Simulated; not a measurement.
Starting cell, Mg2Sn (antifluorite type, space group Fm-3m):

```
CELL_PARAMETERS angstrom
      0.00000     3.40806     3.40806
      3.40806     0.00000     3.40806
      3.40806     3.40806     0.00000
ATOMIC_POSITIONS crystal
  Sn 0.00000 0.00000 0.00000
  Mg 0.25000 0.25000 0.25000
  Mg 0.75000 0.75000 0.75000
```

Two-dimensional scan of atom 1 (Sn, nearest neighbour Mg at 2.951 Å; its periodic images, 4.8 Å or more away, move with it): u runs along (1.000, 0.000, 0.000), v along (0.000, 1.000, 0.000) (Cartesian). Cell and other atoms are fixed.

These are PBE (plane waves to 420 eV, PAW, scalar-relativistic) values and carry that method's errors. k mesh 10×10×10 (Γ-centred), Fermi-Dirac smearing 0.05 eV. With partly filled bands, energies and forces of such displacements shift with the k mesh and the smearing. Fu and Fv are the components of the force on the atom. At this level the bands of Mg2Sn touch or barely overlap; measurements give the solid a gap. Mg2Sn was relaxed with its symmetry unable to fall.

**Question.** Give the computed Fv (eV/Å) at all points of the grid u = -0.440, -0.293, -0.147, 0.000, 0.147, 0.293, 0.440 by v = -0.440, -0.293, -0.147, 0.000, 0.147, 0.293, 0.440.

**Answer.** Fv (eV/Å), with u across and v down:

```csv
v \ u,-0.440,-0.293,-0.147,0.000,0.147,0.293,0.440
-0.440,2.62,2.15,1.86,1.76,1.86,2.15,2.62
-0.293,1.80,1.48,1.28,1.21,1.28,1.48,1.80
-0.147,0.92,0.75,0.65,0.62,0.65,0.75,0.92
0.000,0.00,0.00,0.00,0.00,0.00,0.00,0.00
0.147,-0.92,-0.75,-0.65,-0.62,-0.65,-0.75,-0.92
0.293,-1.80,-1.48,-1.28,-1.21,-1.28,-1.48,-1.80
0.440,-2.62,-2.15,-1.86,-1.76,-1.86,-2.15,-2.62
```

(A displaced cell: forces are minus the slopes of the energy, force constants its curvatures, and phonons follow from these.)
